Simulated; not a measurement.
La$_{2}$C:
```
La2C
1.0
    1.83201     1.05771     6.85224
   -1.83201     1.05771     6.85224
    0.00000    -2.11543     6.85224
La C
2 1
Direct
  0.73666   0.73666   0.73666
  0.26334   0.26334   0.26334
  0.00000   0.00000   0.00000
```

Relaxed with PBEsol. Special points in fractions of this cell's reciprocal vectors: Γ (0.000, 0.000, 0.000); T (0.500, 0.500, 0.500); H2 (0.817, 0.183, 0.500); H0 (0.500, -0.183, 0.183); L (0.500, 0.000, 0.000); S0 (0.341, -0.341, 0.000); S2 (0.659, 0.000, 0.341); F (0.500, 0.000, 0.500).

### Question
List the band energies nearest the Fermi level at these points for PBEsol in a plane-wave PAW code.

### Answer
In eV from the Fermi level; about four levels below and three above (degenerate sets whole), none deeper than 8.9 eV; points with the same levels are listed once.

```csv
k,below,above
Γ,-3.22 -1.84 -1.84 -1.41,0.86 1.32 1.79 1.79
T,-3.36 -1.82 -1.82 -0.89,0.22 1.30 1.65
H2,-8.11 -2.02 -1.73 -1.22,0.42 0.54 1.08
L,-2.58 -1.61 -1.39 -0.82,0.63 1.04 1.50
S0,-8.10 -1.97 -1.76 -1.21,0.34 0.79 0.88
F,-2.80 -1.63 -1.47 -1.14,0.40 1.52 2.12
```

Space group R-3m. The start of the workflow was typed in or built on a structure type; neither database checked (COD, Materials Project) lists it. Its standing as an ambient phase is unchecked. The PBEsol relaxation kept the symmetry of its start; whether a distortion lowers the energy is not shown. The volume moved by -20 % from the start of the relaxation. Spin–orbit coupling is left out wherever it is not named.

Potentials: the earlier of the program's two PAW sets. The files were generated under PBE; for other functionals the program regenerates the frozen cores, and for LDA and PBEsol the local potential too.
